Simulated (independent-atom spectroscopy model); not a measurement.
**Electron backscattering and penetration of LaB₆**

Material: LaB₆, density 4.711 g/cm³ (from a cell in the Crystallography Open Database). Simulated by single-scattering Monte Carlo in a thick homogeneous target (6000 tracks per energy, so values carry statistical noise): Dirac partial-wave elastic cross sections of free atoms and continuous slowing down by the Joy-Luo formula, without straggling or secondary electrons. Tracks are followed down to 3 % of the beam energy or 100 eV, whichever is larger.

Beam tilt 45° from the normal.

| beam (keV) | backscatter coefficient | mean exit energy / beam energy | depth holding 99 % of tracks (nm) | median deposition depth (nm) | radius holding 90 % of exits (nm) |
| --- | --- | --- | --- | --- | --- |
| 3 | 0.36 | 0.70 | 93 | 25 | 57 |
| 5 | 0.39 | 0.72 | 200 | 56 | 120 |
| 10 | 0.41 | 0.73 | 600 | 170 | 360 |

Run: 0.65 s of CPU time on 1 thread of Intel(R) Xeon(R) Processor @ 2.60GHz (shared host), peak memory 0.87 GiB.
